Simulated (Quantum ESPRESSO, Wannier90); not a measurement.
## Wannier functions of ZnSe (wurtzite)

```xyz
4
Lattice="3.9968 0.0000 0.0000 -1.9984 3.4614 0.0000 0.0000 0.0000 6.5695" Properties=species:S:1:pos:R:3 pbc="T T T"
Zn     1.9984    -1.1538     0.0034
Zn    -1.9984     1.1538    -3.2814
Se     1.9984    -1.1538     2.4602
Se    -1.9984     1.1538    -0.8246
```

Structure: Materials Project mp-380, symmetrised, not relaxed again. COD (Crystallography Open Database) has the formula in 2 space groups, this one among them (matched by group alone). Computed values, not measurements, from LDA: Quantum ESPRESSO (norm-conserving PseudoDojo potentials, cutoff 69 Ry, no spin polarisation, no spin-orbit coupling) on a Γ-centred 6×6×4 mesh, then Wannier90. Density: 12×12×6 mesh, cold smearing 0.01 Ry. Spin-orbit coupling, left out, would split the p-like bands by a few tenths of an eV.

A tight-binding model is made by disentanglement and projection with no localisation steps (num_iter = 0), so the 16 orbitals stay atom-like: hydrogen-like Zn: s;p; Se: s;p, axes along x, y, z; frozen window up to 2.57 eV relative to the valence-band maximum. It follows pw.x to 3.2 meV rms for states up to 2.1 eV relative to the valence-band maximum. Matrix elements depend on this choice of orbitals and windows. Bands 21–30 (Zn 3d 95 %) lie between the kept ones and are excluded.

**Question.** What are the on-site energies relative to the valence-band maximum, and how fast do the hoppings decay?

**Answer.** 
```csv
atom,orbitals,energy (eV)
Zn1,s,0.26
Zn1,pz,5.53
Zn1,px py,5.61
Zn2,s,0.26
Zn2,pz,5.53
Zn2,px py,5.61
Se3,s,-10.64
Se3,pz px py,0.53
Se4,s,-10.64
Se4,pz px py,0.53
```

```json
[
 {"distance of the centres (Å)": "2–3", "largest modulus (eV)": "2.9"},
 {"distance of the centres (Å)": "3–4", "largest modulus (eV)": "0.46"},
 {"distance of the centres (Å)": "4–5", "largest modulus (eV)": "0.24"},
 {"distance of the centres (Å)": "5–6", "largest modulus (eV)": "0.034"},
 {"distance of the centres (Å)": "6–7", "largest modulus (eV)": "0.15"},
 {"distance of the centres (Å)": "7–8", "largest modulus (eV)": "0.018"},
 {"distance of the centres (Å)": "8–9", "largest modulus (eV)": "0.014"},
 {"distance of the centres (Å)": "9–10", "largest modulus (eV)": "0.018"}
]
```
